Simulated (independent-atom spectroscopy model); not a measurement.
**PdPtAu: electron backscattering and penetration**

Material: PdPtAu, density 16.856 g/cm³ (from a DFT-relaxed cell). Monte Carlo simulation with 6000 electron tracks, free-atom Dirac elastic cross sections and the Joy-Luo stopping power; no straggling, secondaries or channelling.

Beam tilt 0° from the normal.

```tsv
beam (keV)	backscatter coefficient	mean exit energy / beam energy	depth holding 99 % of tracks (nm)	median deposition depth (nm)	radius holding 90 % of exits (nm)
2	0.42	0.73	23	6.5	10
5	0.44	0.75	75	21	35
50	0.47	0.78	2600	730	1300
```

Run: 1.3 s of CPU time on 1 thread of Intel(R) Xeon(R) Processor @ 2.60GHz (shared host), peak memory 0.87 GiB.
